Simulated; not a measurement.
## Acoustic Bragg mirrors: impedance contrast

A comparison from first-principles data. An acoustic mirror alternates quarter-wave layers of high and low impedance; the larger the ratio, the fewer layers.

The yardstick is bcc W. Each row is paired with the reference. Frequency 2 GHz, 3 pairs, polycrystalline averages.

Levels of theory: density: r²SCAN, relaxed cell; longitudinal speed: r²SCAN, elastic tensor, Hill average.

Working rules: Z = ρ v_l; layer = v_l/4f; ratio = larger Z over smaller Z; isolation ≈ 20 × 3 × log₁₀(ratio), up to a constant set by the substrate.

```tsv
crystal	density (g/cm³)	v_l (km/s)	impedance (MRayl)	quarter wave (nm)	impedance ratio	isolation (dB)
bcc W, reference	19.20	5.28	101.38	660	1.000	0
MgO (rock salt)	3.60	9.82	35.35	1230	2.868	27
KZnF3 (cubic perovskite)	4.05	5.83	23.61	729	4.294	38
BaF2 (fluorite)	4.90	4.41	21.61	551	4.691	40
AgCl (rock salt)	5.58	3.32	18.53	415	5.471	44
SrTe (rock salt)	4.74	3.70	17.54	463	5.780	46
NaF (rock salt)	2.88	5.95	17.14	744	5.915	46
KF (rock salt)	2.57	4.82	12.39	603	8.182	55
```

Runs started from generated or typed cells of the structure named: bcc W; MgO. Spin–orbit coupling is left out unless named.

For KF, step by step:

- Z = 2.57 × 4.82 = 12.39 MRayl
- quarter wave: 4.82 km/s/(4 × 2 GHz) = 603 nm
- impedance ratio: larger of 12.39/101.38 and its inverse = 8.182
- isolation: 20 × 3 × log₁₀(8.182) = 55 dB

By impedance ratio (highest first): KF (8.182 ± 0.26), NaF (5.915 ± 0.19) ≈ SrTe (5.780 ± 0.18), AgCl (5.471 ± 0.17), BaF2 (4.691 ± 0.15), KZnF3 (4.294 ± 0.14), MgO (2.868 ± 0.091). The ± follows from allowances picked for this note (density 1 %, longitudinal speed 3 %), carried to first order and added in quadrature, each row's own inputs moving alone; ≈ joins neighbours closer than their two ± added in quadrature.

Sputtered films are textured or amorphous and softer than these crystals; shear waves need a mirror of their own. Where several phases of a formula are at hand, those over 0.1 eV/atom above the lowest were not drawn (by r²SCAN where it compared them, else by the largest value; a layered or molecular lowest phase counts only with a dispersion term); other phases could lie lower still. Rows are a sample by related chemistry or structure, familiar materials first, kept where one row at least reaches a ratio of 2.5. Limits of the draw: impedance over 8 MRayl; for moduli and speeds, an anisotropy index under 2.5, no layered crystals; no unfamiliar magnets, and cubic perovskites only if shown or known to be stable. As a rule kept out of such tables: 4f compounds, open-shell compounds run without a Hubbard term, cells found unstable in the tests at hand, cells close to a higher symmetry, and runs set to a pressure or over 12 % in volume from the crystal's fullest run.
